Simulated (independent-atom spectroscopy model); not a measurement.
## Microprobe k-ratios of ZrNiF₆

Material: ZrNiF₆, density 3.435 g/cm³ (from a DFT-relaxed cell). k-ratios are calculated against notional pure-element standards by Monte Carlo with 8000 tracks; absorption is included, secondary fluorescence is not, and H to Be give no line. Absorption of lines under 1 keV comes from tables that are poor there, so their k-ratios are uncertain by tens of per cent; lines near an edge of the matrix are ill-defined too.

Input settings:

```yaml
task: "epma"
elements: ["Zr", "Ni", "F"]
counts: [1, 1, 6]
density: 3.435   # g/cm^3
beam_energy: 20.0   # keV
take_off_angle: 40   # deg
```

Beam 20 keV at normal incidence, take-off angle 40°.

| line | mass share (%) | k-ratio | k / mass fraction | escaping fraction | mean depth (nm) |
| --- | --- | --- | --- | --- | --- |
| Zr Lα | 34.6 | 0.271 | 0.78 | 0.64 | 850 |
| Ni Kα | 22.2 | 0.214 | 0.96 | 0.97 | 650 |
| F Kα | 43.2 | 0.188 | 0.44 | 0.25 | 910 |

Run: 0.56 s of CPU time on 1 thread of Intel(R) Xeon(R) Processor @ 2.60GHz (shared host), peak memory 0.87 GiB. The time includes the standards where they had not yet been cached.
